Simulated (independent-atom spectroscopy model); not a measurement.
# X-ray reflectivity of Ga₂O₃ / Si

Calculated: specular X-ray reflectivity by Parratt recursion with Névot-Croce roughness and Henke factors; no beam divergence or background; θ is the grazing angle of incidence, not 2θ. Photon energy 6930.3 eV; layers from the top.

| layer | density (g/cm³) | thickness (nm) | roughness of its top (nm) |
| --- | --- | --- | --- |
| Ga₂O₃ | 5.02 | 5.11 | 0.92 |
| Si | 2.33 | substrate | 0.54 |

| θ (°) | log₁₀ R |
| --- | --- |
| 0.1 | -0.01 |
| 0.15 | -0.01 |
| 0.2 | -0.02 |
| 0.25 | -0.05 |
| 0.3 | -0.45 |
| 0.35 | -0.70 |
| 0.4 | -0.91 |
| 0.45 | -1.10 |
| 0.5 | -1.29 |
| 0.55 | -1.49 |
| 0.6 | -1.68 |
| 0.65 | -1.89 |
| 0.7 | -2.11 |
| 0.75 | -2.34 |
| 0.8 | -2.59 |
| 0.85 | -2.88 |
| 0.9 | -3.21 |
| 0.95 | -3.61 |
| 1 | -4.12 |
| 1.05 | -4.76 |
| 1.1 | -4.79 |
| 1.15 | -4.42 |
| 1.2 | -4.20 |
| 1.25 | -4.09 |
| 1.3 | -4.04 |
| 1.35 | -4.03 |
| 1.4 | -4.06 |
| 1.45 | -4.12 |
| 1.5 | -4.20 |
| 1.55 | -4.30 |
| 1.6 | -4.43 |
| 1.65 | -4.57 |
| 1.7 | -4.74 |
| 1.75 | -4.93 |
| 1.8 | -5.14 |
| 1.85 | -5.37 |
| 1.9 | -5.61 |
| 1.95 | -5.83 |
| 2 | -5.99 |
| 2.05 | -6.05 |
| 2.1 | -6.04 |
| 2.15 | -6.01 |
| 2.2 | -6.00 |
| 2.25 | -6.00 |
| 2.3 | -6.01 |
| 2.35 | -6.05 |
| 2.4 | -6.11 |
| 2.45 | -6.18 |
| 2.5 | -6.26 |
| 2.55 | -6.35 |

The reflectivity stays below one half from 0.3° on. Away from its ends the grid shows 2 minima deeper than 0.02 in log₁₀ R, and log₁₀ R is -6.4 at 2.55°.
